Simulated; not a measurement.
The relaxed structure here is a generated cell of Ti: the first start was made by placing the elements on the sites of a structure type, and the end was not matched to a known phase here, so it may be hypothetical. Known forms of Ti include space group No. 194.

One stationary structure of Ti. Space group P6/mmm (No. 191). Level of theory: PBEsol (plane waves to 420 eV, PAW, scalar-relativistic).

```xyz
2
Lattice="4.6855 0.0000 0.0000 -2.3427 4.0577 0.0000 0.0000 0.0000 2.3733" Properties=species:S:1:pos:R:3 pbc="T T T"
Ti     0.0000     2.7052     0.0000
Ti     2.3427     1.3526     0.0000
```

For Ti, the volume per atom is 22.56 Å³ and the band gap comes out as zero (metallic). The density of states at the Fermi level is about 1.4 states/eV/atom (0.05 eV Fermi–Dirac broadening, 12×12×19 k-mesh). The shortest distances is Ti–Ti 2.37 Å and the k-mesh comes out as 12×12×19.

The calculation was run without spin polarisation, so magnetic order was not tested.

The run could not lose the symmetry of its start: the end is stationary, and may be a saddle point rather than a minimum.
